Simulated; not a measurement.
Starting cell, VN (rock salt):

```xyz
2
Lattice="0.0000 2.0585 2.0585 2.0585 0.0000 2.0585 2.0585 2.0585 0.0000" Properties=species:S:1:pos:R:3 pbc="T T T"
N      0.0000     0.0000     0.0000
V      2.0585     2.0585     2.0585
```

Scan: atom 2 (V, nearest neighbour N at 2.058 Å; its periodic images, 2.9 Å or more away, move with it) is displaced along Cartesian [110], direction (0.707, 0.707, 0.000) in Cartesian axes, by s. The other atoms stay.

These are PBE (plane waves to 420 eV, PAW, scalar-relativistic) values and carry that method's errors. k mesh 16×16×16 (Γ-centred), Fermi-Dirac smearing 0.05 eV. The energy includes the smearing's −TS. With partly filled bands, energies and forces of such displacements shift with the k mesh and the smearing. The PAW data are the program's earlier set. VN is run without spin polarisation. VN was relaxed with its symmetry unable to fall. The zero of ΔE is the undisplaced structure.

Successive frames, forces in eV/Å:

| frame | ΔE (eV/cell) | F on N1 | F on V2 |
|---|---|---|---|
| s = -0.082 Å | 0.018 | (-0.320, -0.320, 0.000) | (0.320, 0.320, 0.000) |
| s = 0.000 Å | 0.000 | (0.000, 0.000, 0.000) | (0.000, 0.000, 0.000) |
| s = 0.082 Å | 0.018 | (0.320, 0.320, 0.000) | (-0.320, -0.320, 0.000) |

What are the energy and the forces in the next frame, s = 0.164 Å?

ΔE (eV/cell) = 0.080.

| atom | Fx | Fy | Fz |
|---|---|---|---|
| N1 | 0.786 | 0.786 | 0.000 |
| V2 | -0.786 | -0.786 | 0.000 |

(A displaced cell: forces are minus the slopes of the energy, force constants its curvatures, and phonons follow from these.)
